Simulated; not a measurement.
## Polymorphs of HfSeS4

Theory: DFT PBE, scalar-relativistic, plane waves, PAW. All cells share a 420 eV cutoff and Γ-centred k meshes spaced at most about 0.3 Å⁻¹ (about 0.25 or finer for metals, 2π included). No spin polarisation.

The zero of energy is the elements' standard structures at the same level; no fitted shifts are applied.

All energies are static (0 K, no zero-point motion). The comparison covers the computed candidates alone. These runs have no spin–orbit coupling, which can matter for Hf. The zero gap of F-43m at 17.0 Å³/atom, F-43m at 29.8 Å³/atom may come from the functional, which often closes small gaps. The reference forms of S and Se are held partly by dispersion forces, which this level lacks.

Invented guesses were relaxed alike, and ends that match in structure were merged. ΔE counts from the first row. Coordination counts S or Se atoms around Hf (for each partner element, those within 1.25 times its shortest distance or 1.15 times the sum of covalent radii, where it is the nearest in units of that sum or under 1.3; the shortest distance is added where it is long for a bond). The ends were matched against large subsets of the Crystallography Open Database and the Materials Project, so a missing match doesn't prove that a structure is unreported.

| # | reached from | type and space group | atoms | Å³/atom | coordination | ΔE (meV/atom) | gap on mesh (eV) | in databases |
| --- | --- | --- | --- | --- | --- | --- | --- | --- |
| 1 | CeDyC4 type (P4/mmm) | P4/mmm (No. 123) | 6 | 17.9 | Hf 8 | 0 | 0.00 | no match |
| 2 | AlTlF4 type (P4/mmm) | P4/mmm (No. 123) | 6 | 27.8 | Hf 6 | 311 | 0.00 | no match |
| 3 | HoInCo4 type (F-43m) | F-43m (No. 216) | 6 | 17.0 | Hf 16 | 556 | 0.00 | no match |
| 4 | RbBH4 type (F-43m) | F-43m (No. 216) | 6 | 29.8 | Hf 12 from 3.7 Å | 1187 | 0.00 | no match |

The lowest: Space group P4/mmm (No. 123), tetragonal, a = 3.313 Å, c = 9.767 Å. Hf is surrounded by 8 S at 2.71 Å, 4 Hf at 3.31 Å and 2 S at 3.45 Å; Se is surrounded by 8 S at 2.75 Å, 4 Se at 3.31 Å and 2 S at 3.52 Å; around S on its first site lie 4 Hf at 2.71 Å, 1 S at 2.72 Å, 4 S at 3.14 Å, 4 S at 3.31 Å and 1 Se at 3.52 Å; S on its second site has 4 Se at 2.75 Å, 1 S at 2.86 Å, 4 S at 3.14 Å, 4 S at 3.31 Å and 1 Hf at 3.45 Å. Its energy over the elements is −0.08 eV/atom. It lies below the elements, which doesn't yet make it stable against other compounds or structures. An observed structure of this formula, if there is one, may be missing.

```
Hf Se S
1.0
     3.31294    0.00000    0.00000
     0.00000    3.31294    0.00000
     0.00000    0.00000    9.76718
Hf Se S
1 1 4
Direct
  0.50000 0.50000 0.50000
  0.00000 0.00000 0.00000
  0.00000 0.00000 0.63942
  0.50000 0.50000 0.14656
  0.50000 0.50000 0.85344
  0.00000 0.00000 0.36058
```

The second: Space group P4/mmm (No. 123), tetragonal, a = 4.820 Å, c = 7.184 Å. Around Hf lie 4 S at 2.41 Å and 2 S at 2.62 Å; Se has 8 S at 3.54 Å (long contacts); S on a site of symmetry mmm has 2 Hf at 2.41 Å; S on a site of symmetry 4mm has 1 S at 1.94 Å, 1 Hf at 2.62 Å, 4 Se at 3.54 Å and 4 S at 3.56 Å. Counting S or Se atoms around Hf, the first has Hf 8 and the second has Hf 6. The second holds S–S pairs (shortest 1.94 Å); in the first the shortest S–S distance is 2.72 Å. Cells relaxed within their symmetry can be saddle points.

```xyz
6
Lattice="4.8198 0.0000 0.0000 0.0000 4.8198 0.0000 0.0000 0.0000 7.1844" Properties=species:S:1:pos:R:3 pbc="T T T"
Hf    0.0000    0.0000    0.0000
Se    2.4099    2.4099    3.5922
S     2.4099    0.0000    0.0000
S     0.0000    2.4099    0.0000
S     0.0000    0.0000    2.6204
S     0.0000    0.0000    4.5640
```

Some types were kept out of the candidates beforehand, so the set may lack a known form.
